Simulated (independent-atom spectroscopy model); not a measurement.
**Microprobe k-ratios of Ca₃P₂O₈**

Material: Ca₃P₂O₈, density 3.469 g/cm³ (from a cell in the Crystallography Open Database). Simulated microprobe data: single-scattering Monte Carlo (8000 tracks, Dirac elastic cross sections, Joy-Luo stopping), k-ratios against notional pure-element standards, absorption on the way out, no fluorescence or Coster-Kronig feeding. H to Be give no line. Absorption of lines under 1 keV comes from tables that are poor there, so their k-ratios are uncertain by tens of per cent; lines near an edge of the matrix are ill-defined too.

Beam 15 keV at normal incidence, take-off angle 40°.

```tsv
line	mass share (%)	k-ratio	k / mass fraction	escaping fraction	mean depth (nm)
Ca Kα	38.8	0.357	0.92	0.94	450
P Kα	20.0	0.172	0.86	0.84	500
O Kα	41.3	0.0955	0.23	0.15	560
```

Run: 0.61 s of CPU time on 1 thread of Intel(R) Xeon(R) Processor @ 2.60GHz (shared host), peak memory 0.87 GiB. The time includes the standards where they had not yet been cached.
